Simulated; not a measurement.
Task: Free-standing sheets of SrO, P-3m1 layer and SrTe, P-3m1 layer are relaxed with PBE (plane waves, PAW). Each is two buckled hexagonal sheets thick, with Sr outermost in SrO but Te outermost in SrTe. Aligned at the vacuum level, what band offsets and what type of junction result?

Result: SrO: VBM -3.30, CBM -1.31 eV; SrTe: VBM -5.20, CBM -2.21 eV. Valence offset 1.90 eV (SrO higher), conduction offset 0.90 eV (SrTe lower): type II (staggered).

Mismatch of the primitive lattice constants: 4.171 against 5.562 Å, 25.0 %.

Natural alignment of Kohn–Sham levels: no interface dipole, strain or quasiparticle shift. The opposite buckling gives the two layers surface dipoles of opposite sense, which raise the levels of SrO and lower those of SrTe against vacuum, so the offsets belong to these layers and are no general trend from oxide to telluride.

All cells were relaxed under the symmetry of their starts (and spin orders); stability against distortions was not tested throughout. Scalar-relativistic: spin–orbit coupling is off unless named, which matters more the heavier the elements. Constructed layers (a layer type filled with these elements): SrO, P-3m1 layer; SrTe, P-3m1 layer.

Potentials: the later of the program's two PAW sets.

Edges and masses are those of Kohn–Sham bands, whose gap is no quasiparticle gap.
